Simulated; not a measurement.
WSe$_{2}$:
```
WSe2
1.0
    3.29560     0.00000     0.00000
   -1.64780     2.85407     0.00000
    0.00000     0.00000     7.37688
W Se
1 2
Cartesian
  0.00000   0.00000   0.00000
  0.00000   1.90272   1.72071
  1.64780   0.95136   5.65617
```

Relaxed with PBE. Special points in fractions of this cell's reciprocal vectors: Γ (0.000, 0.000, 0.000); M (0.500, 0.000, 0.000); K (0.333, 0.333, 0.000); A (0.000, 0.000, 0.500); L (0.500, 0.000, 0.500); H (0.333, 0.333, 0.500).

Task: List the band energies nearest the Fermi level at these points for plane-wave PAW PBE.

Result: In eV from the Fermi level; about four levels below and three above (degenerate sets whole), none deeper than 8.9 eV; points with the same levels are listed once.

```csv
k,below,above
Γ,-2.77 -1.60 -0.70 -0.70,0.18 0.18 3.32 3.32
M,-3.70 -3.32 -2.23 -1.53,1.44 1.80 3.13
K,-5.65 -5.65 -4.07 -4.03 -4.03,0.50 0.50 0.87
A,-3.37 -3.37 -0.98 -0.71 -0.71,0.15 0.15 3.37 3.37
L,-3.72 -2.96 -2.40 -1.47,1.44 1.91 3.36
H,-5.65 -5.65 -4.19 -4.01 -4.01,0.25 0.25 0.88
```

Space group P-3m1 (CdI2 type). A made-up cell: these elements were put on the sites of a structure type; the Crystallography Open Database copy checked does not list it. It is not the phase usual at ambient conditions (space group No. 194). Symmetry was held in the PBE relaxation; its stability against distortions is not shown here. The run is not spin-polarised. A crystal of weakly bound layers computed without a dispersion correction: the cell and the soft elastic constants depend strongly on that. Spin–orbit coupling is left out wherever it is not named.

Potentials: the later of the program's two PAW sets.
